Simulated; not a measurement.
GaRh3C:
Space group Pm-3m (No. 221); a = b = c = 4.014 Å, α = β = γ = 90.00°

| atom | site | symmetry | x | y | z |
|---|---|---|---|---|---|
| Ga | 1a | m-3m | 0.0000 | 0.0000 | 0.0000 |
| Rh | 3c | 4/mm.m | 0.0000 | 0.5000 | 0.5000 |
| C | 1b | m-3m | 0.5000 | 0.5000 | 0.5000 |

Relaxed with r²SCAN.

Problem. Which orbitals make up the states near the Fermi level in DFT-r²SCAN with PAW potentials?

Solution. Within 0.5 eV of the Fermi level: Rh 4d 88 %. Projections are on Löwdin-orthogonalised atomic valence shells; empty p or d shells of many metals are not among them.

Problem. Tabulate the density of states.

Solution. States/eV per cell of 5 atoms, in 0.25 eV bins, energy from the Fermi level.

| E (eV) | total | Rh 4d | Ga 4p | C 2p |
|---|---|---|---|---|
| -7.85 | 1.40 | 0.62 | 0.03 | 0.41 |
| -7.60 | 2.14 | 0.95 | 0.04 | 0.47 |
| -7.35 | 3.34 | 1.47 | 0.04 | 0.70 |
| -7.10 | 2.43 | 1.18 | 0.04 | 0.81 |
| -6.85 | 1.73 | 0.83 | 0.03 | 0.69 |
| -6.60 | 1.76 | 0.87 | 0.03 | 0.71 |
| -6.35 | 2.17 | 1.14 | 0.03 | 0.84 |
| -6.10 | 2.20 | 1.22 | 0.04 | 0.81 |
| -5.85 | 2.06 | 1.20 | 0.07 | 0.66 |
| -5.60 | 1.96 | 1.23 | 0.07 | 0.55 |
| -5.35 | 2.14 | 1.43 | 0.20 | 0.35 |
| -5.10 | 1.66 | 1.06 | 0.35 | 0.05 |
| -4.85 | 3.66 | 2.44 | 0.73 | 0.13 |
| -4.60 | 5.58 | 4.04 | 1.02 | 0.14 |
| -4.35 | 7.84 | 5.93 | 1.19 | 0.35 |
| -4.10 | 5.39 | 4.01 | 0.76 | 0.40 |
| -3.85 | 4.21 | 3.25 | 0.46 | 0.33 |
| -3.60 | 3.83 | 3.24 | 0.33 | 0.14 |
| -3.35 | 5.93 | 5.51 | 0.29 | 0.02 |
| -3.10 | 2.15 | 1.96 | 0.13 | 0.02 |
| -2.85 | 4.71 | 4.42 | 0.10 | 0.07 |
| -2.60 | 6.33 | 5.69 | 0.27 | 0.13 |
| -2.35 | 5.58 | 4.73 | 0.36 | 0.20 |
| -2.10 | 6.76 | 6.02 | 0.31 | 0.16 |
| -1.85 | 4.12 | 3.85 | 0.06 | 0.04 |
| -1.60 | 6.72 | 6.34 | 0.07 | 0.11 |
| -1.35 | 6.82 | 6.50 | 0.05 | 0.09 |
| -1.10 | 4.25 | 3.89 | 0.08 | 0.05 |
| -0.85 | 2.48 | 2.25 | 0.04 | 0.02 |
| -0.60 | 2.14 | 2.09 | 0.02 | 0.02 |
| -0.35 | 3.10 | 3.05 | 0.01 | 0.02 |
| -0.10 | 1.87 | 1.85 | 0.01 | 0.01 |
| 0.15 | 0.64 | 0.53 | 0.07 | 0.03 |
| 0.40 | 2.68 | 1.85 | 0.33 | 0.36 |
| 0.65 | 5.65 | 3.69 | 0.72 | 0.85 |
| 0.90 | 2.29 | 1.37 | 0.32 | 0.35 |
| 1.15 | 2.47 | 1.26 | 0.34 | 0.43 |
| 1.40 | 2.41 | 1.01 | 0.35 | 0.44 |
| 1.65 | 2.46 | 0.97 | 0.30 | 0.52 |
| 1.90 | 2.69 | 1.09 | 0.22 | 0.66 |
| 2.15 | 1.92 | 0.73 | 0.22 | 0.48 |
| 2.40 | 0.94 | 0.31 | 0.20 | 0.22 |
| 2.65 | 0.37 | 0.07 | 0.21 | 0.06 |
| 2.90 | 1.27 | 0.37 | 0.42 | 0.25 |
| 3.15 | 1.51 | 0.41 | 0.58 | 0.27 |
| 3.40 | 1.86 | 0.44 | 0.89 | 0.28 |
| 3.65 | 1.47 | 0.34 | 0.71 | 0.19 |
| 3.90 | 1.57 | 0.37 | 0.71 | 0.22 |
| 4.15 | 1.77 | 0.43 | 0.77 | 0.26 |
| 4.40 | 2.00 | 0.51 | 0.79 | 0.28 |
| 4.65 | 2.12 | 0.56 | 0.78 | 0.29 |

The start of the workflow was typed in or built on a structure type; neither database checked (COD, Materials Project) lists it. Its standing as an ambient phase is unchecked. Symmetry was held in the r²SCAN relaxation; whether a distortion lowers the energy is not shown. No spin polarisation was allowed. Scalar-relativistic: spin–orbit coupling is off unless named, which matters more the heavier the elements.

Potentials: the earlier of the program's two PAW sets. The files were generated under PBE; for other functionals the program regenerates the frozen cores, and for LDA and PBEsol the local potential too.
